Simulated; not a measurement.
## Polymorphs of Ta2Ga3

Computed with an electronic-structure code, DFT PBE, scalar-relativistic, plane waves, PAW. All cells share a 420 eV cutoff and Γ-centred k meshes spaced at most about 0.3 Å⁻¹ (about 0.25 or finer for metals, 2π included). No spin polarisation.

Formation energies are uncorrected and refer to the elements' standard structures at the same level.

Temperature and zero-point effects are left out. Larger cells and other orderings weren't all tried, so the list isn't exhaustive. Spin–orbit coupling, which can matter for Ta, is left out.

Invented guesses were relaxed alike, and ends that match in structure were merged. ΔE counts from the first row. Coordination counts all near atoms (those within 1.25 times the shortest distance at each site; a plus sign parts nearer from farther groups; a slash parts the counts of unlike sites). The ends were matched against large subsets of the Crystallography Open Database and the Materials Project, so a missing match doesn't prove that a structure is unreported.

```tsv
#	reached from	type and space group	atoms	Å³/atom	coordination	ΔE (meV/atom)	gap on mesh (eV)	in databases
1	random cell	P4/mmm (No. 123)	5	18.8	Ta 9+4, Ga 6/10+4	0	0.00	no match
2	random cell	I4/mmm (No. 139)	5	19.0	Ta 4+4, Ga 6/2+8	493	0.00	no match
3	Mg3P2 type (Pn-3m)	Pn-3m (No. 224)	10	22.5	Ta 6, Ga 4+4	862	0.00	no match
4	random cell	Pm-3m (No. 221)	5	22.8	Ta 6/12+8, Ga 2	1185	0.00	no match
```

The lowest: Space group P4/mmm (No. 123), tetragonal, a = 3.371 Å, c = 8.289 Å. Ta is surrounded by 1 Ta at 2.70 Å, 8 Ga at 2.74–2.82 Å and 4 Ta at 3.37 Å; around Ga on a site of symmetry 4mm lie 1 Ga at 2.58 Å, 4 Ta at 2.82 Å, 1 Ga at 2.85 Å and 4 Ga at 3.37 Å; around Ga on a site of symmetry 4/mmm lie 8 Ta at 2.74 Å, 2 Ga at 2.85 Å and 4 Ga at 3.37 Å. Its energy over the elements is +0.08 eV/atom. A positive value: parting into the elements would lower its energy. An observed structure of this formula, if there is one, may be missing.

```cif
data_structure
_symmetry_space_group_name_H-M 'P 1'
_symmetry_Int_Tables_number 1
_cell_length_a 3.3713
_cell_length_b 3.3713
_cell_length_c 8.2892
_cell_angle_alpha 90.000
_cell_angle_beta 90.000
_cell_angle_gamma 90.000
_cell_volume 94.21
loop_
_atom_site_label
_atom_site_type_symbol
_atom_site_fract_x
_atom_site_fract_y
_atom_site_fract_z
_atom_site_occupancy
Ta1 Ta 0.00000 0.00000 0.33713 1
Ta2 Ta 0.00000 0.00000 0.66287 1
Ga1 Ga 0.50000 0.50000 0.15564 1
Ga2 Ga 0.50000 0.50000 0.84436 1
Ga3 Ga 0.50000 0.50000 0.50000 1
```

The second: Space group I4/mmm (No. 139), tetragonal, a = 5.008 Å, c = 7.570 Å. Around Ta lie 4 Ga at 2.59 Å, 4 Ga at 3.14 Å and 4 Ta at 3.54 Å; Ga on a site of symmetry 4mm has 2 Ga at 2.46–2.55 Å and 4 Ta at 2.59 Å; around Ga on a site of symmetry 4/mmm lie 2 Ga at 2.55 Å and 8 Ta at 3.14 Å. Counting all near atoms, the first has Ta 9+4, Ga 6/10+4 and the second has Ta 4+4, Ga 6/2+8. Cells relaxed within their symmetry can be saddle points. Some types were kept out of the candidates beforehand, so the set may lack a known form.
